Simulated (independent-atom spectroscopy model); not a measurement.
Calculated: angle-resolved photoelectron peak ratio of a uniform film on a substrate, with effective attenuation lengths from TPP-2M inelastic mean free paths (nominal band gaps) corrected for elastic scattering by the single-scattering albedo, Dirac-Hartree-Slater cross sections, magic-angle geometry in the dipole approximation. Angles are from the surface normal. Film In (6.98 g/cm³) on GaN (6.15 g/cm³), photon energy 5414.7 eV, peaks In 2p3/2 (film) and Ga 2s (substrate).

Attenuation lengths: 3.02 nm for the film peak in the film, 6.72 nm for the substrate peak in the film and 5.36 nm in the substrate.

Task: The model is R = R∞·[1 − exp(−d/(L_f cos θ))]/exp(−d/(L_s cos θ)), with L_f and L_s the lengths of the film and substrate peaks in the film, and R∞ = 3.270 the ratio of the two bulk signals. How thick is the film?

| emission angle (°) | film/substrate ratio |
| --- | --- |
| 0 | 3.00 |
| 10 | 3.05 |
| 20 | 3.20 |
| 30 | 3.48 |
| 40 | 3.96 |
| 45 | 4.31 |
| 50 | 4.78 |
| 55 | 5.42 |

Result: d = 2.8 nm. At normal emission 1 − exp(−d/L_f) = 0.605 and exp(−d/L_s) = 0.659, which gives R ≈ 3.00.
